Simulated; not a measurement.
Crystals of one structure type (chalcopyrite) and one family of elements, relaxed and computed with DFT-PBEsol with PAW potentials.

```
crystal  V (Å³/atom)  B₀ by P(V) fit (GPa)
-------  -----------  --------------------
ZnSiP2         18.71                  92.5
ZnGeP2         19.69                  83.2
CdSiP2         20.90                  82.6
ZnSnP2         22.28                     ?
```

Q: Fit a straight line to ln B₀ against ln V and predict the withheld value.

A: Least squares on the 3 shown rows: ln B₀ = -1.00 × ln V + (7.437), with a scatter of 3 %. For ZnSnP2 this gives 76.2. The run itself gave 73.0. A line through three points, carried past their range, is less certain than its scatter suggests, so this miss doesn't show that ZnSnP2 departs from the trend.

All cells were relaxed under the symmetry of their starts (and spin orders); stability against distortions was not tested throughout. Spin–orbit coupling is left out wherever it is not named.

Potentials: the later of the program's two PAW sets.
